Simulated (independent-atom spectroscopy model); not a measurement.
Calculated for a thin film: kinematic factor at the mean atomic weight, Rutherford cross section in the laboratory frame with L'Ecuyer screening, area = atoms × cross section. Energy loss, isotope splitting and nuclear resonances are left out, resolution is ideal, and atoms about as light as the ion give no peak. Conditions: 2 MeV ⁴He ions, scattering angle 120°.

Q: Every element of the compound shows at least one peak. Which elements are present, and in what ratio?

```tsv
energy (keV)	relative intensity
269	1.4
704	5.1
927	67.2
1354	35.6
1607	100.0
```

In this model the signal per atom, relative to the largest, is 0.00901 for the peak at 269, 0.0508 for the peak at 704, 0.0960 for the peak at 927, 0.356 for the peak at 1354, 1.00 for the peak at 1607.

A: Li₃Mn₂P₂C₂O₁₄. Assignments: 269 Li, 704 C, 927 O, 1354 P, 1607 Mn. Intensity over signal per atom gives Li 1.4/0.00901 ≈ 150, C 5.1/0.0508 ≈ 100, O 67.2/0.0960 ≈ 700, P 35.6/0.356 ≈ 100, Mn 100.0/1.00 ≈ 100, in the ratio 3 : 2 : 14 : 2 : 2.
